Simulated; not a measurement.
GaP:
```
GaP
1.0
    0.00000     2.71944     2.71944
    2.71944     0.00000     2.71944
    2.71944     2.71944     0.00000
Ga P
1 1
Cartesian
  0.00000   0.00000   0.00000
  4.07915   4.07915   4.07915
```

Plane-wave PAW PBEsol gives a gap of 1.45 eV without spin–orbit coupling, maximum at Γ, minimum on the Γ–X line, 86 % of the way from Γ.

Problem. What happens when spin–orbit coupling is switched on?

Solution. The gap falls by 0.03 eV, to 1.42 eV; maximum at Γ, minimum on the Γ–X line, 86 % of the way from Γ.

Problem. How large is the spin–orbit splitting of the valence top at Γ?

Solution. The fourfold level lies 0.09 eV above the split-off pair.

Space group F-43m (zinc blende). The PBEsol relaxation kept the symmetry of its start.

Potentials: the earlier of the program's two PAW sets. The files were generated under PBE; for other functionals the program regenerates the frozen cores, and for LDA and PBEsol the local potential too.
